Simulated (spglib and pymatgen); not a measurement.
Film: Y(SiPd)2, I4/mmm (No. 139), a = b = 4.1383 Å, c = 9.9233 Å, α = β = γ = 90.00°.

Substrate: SrTiO3, Pm-3m (No. 221), a = b = c = 3.9127 Å, α = β = γ = 90.00°; face (001).

Q: Find a small coincidence cell for low-index faces of Y(SiPd)2 on SrTiO3 (001), and its misfit.

A: This is not unique; one that fits is lattice matching after Zur and McGill, cells up to 250 Å², about 3 % in length and 1 % in angle, strain as put on the film; geometry alone, chemistry at the interface ignored.

```json
[
 {"film face": "(001)", "film meshes": "8", "substrate meshes": "9", "area (Å²)": "137.8", "side 1 (Å)": "11.74", "side 2 (Å)": "11.74", "angle (°)": "90.0", "strain 1 (%)": "+0.3", "strain 2 (%)": "+0.3"},
 {"film face": "(100)", "film meshes": "5", "substrate meshes": "14", "area (Å²)": "214.3", "side 1 (Å)": "11.07", "side 2 (Å)": "19.56", "angle (°)": "81.9", "strain 1 (%)": "+2.9", "strain 2 (%)": "+1.4"},
 {"film face": "(110)", "film meshes": "8", "substrate meshes": "15", "area (Å²)": "229.6", "side 1 (Å)": "11.74", "side 2 (Å)": "19.56", "angle (°)": "90.0", "strain 1 (%)": "+0.3", "strain 2 (%)": "-1.4"},
 {"film face": "(101)", "film meshes": "8", "substrate meshes": "12", "area (Å²)": "183.7", "side 1 (Å)": "11.07", "side 2 (Å)": "16.60", "angle (°)": "90.0", "strain 1 (%)": "+2.9", "strain 2 (%)": "+0.3"}
]
```

SrTiO3: Structure: Materials Project mp-5229, relaxed with DFT.

Coordinates from mp-4822 of the Materials Project (computed, not measured). Analysis: spglib and pymatgen, 0.01 Å.
